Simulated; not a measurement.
Ce:
```xyz
1
Lattice="2.7995 1.6195 0.0000 -2.7995 1.6195 0.0000 -1.8697 0.0000 2.6449" Properties=species:S:1:pos:R:3 pbc="T T T"
Ce    -0.9349     0.0000     1.3225
```

Relaxed with PBEsol. Special points in fractions of this cell's reciprocal vectors: Γ (0.000, 0.000, 0.000); C (0.375, 0.375, 0.000); C2 (-0.375, 0.625, 0.000); Y2 (-0.500, 0.500, 0.000); M2 (-0.500, 0.500, 0.500); D (-0.250, 0.750, 0.500); D2 (0.250, 0.250, 0.500); A (0.000, 0.000, 0.500); L2 (0.000, 0.500, 0.500); V2 (0.000, 0.500, 0.000).

Q: List the band energies nearest the Fermi level at these points for the unnamed program at the PBEsol with spin–orbit coupling level (PAW).

A: In eV from the Fermi level; about four levels below and three above (degenerate sets whole), none deeper than 8.9 eV; points with the same levels are listed once.

```
k                     below                above
--  -----------------------  -------------------
Γ   -2.58 -2.58 -0.29 -0.29  0.36 0.36 0.36 0.36
C   -2.44 -2.44 -0.49 -0.49  0.49 0.49 0.61 0.61
Y2  -3.29 -3.29 -2.63 -2.63  0.53 0.53 0.64 0.64
M2  -2.23 -2.23 -0.19 -0.19  0.47 0.47 0.50 0.50
D   -1.33 -1.33 -0.02 -0.02  0.05 0.05 0.23 0.23
A   -2.22 -2.22 -0.19 -0.19  0.47 0.47 0.50 0.50
L2  -3.28 -3.28 -2.62 -2.62  0.53 0.53 0.64 0.64
```

Space group I4/mmm (nearly fcc (Cu type)). The cell lies within 0.08 Å of space group Fm-3m (fcc (Cu type)), so the lower symmetry may be a remainder of the relaxation. Symmetry was held in the PBEsol relaxation. No spin polarisation was allowed. The 4f shell is in the valence. No Hubbard U is applied. Point labels and valley counts follow the cell and symmetry of the run, lower than the named group.

Potentials: the later of the program's two PAW sets.
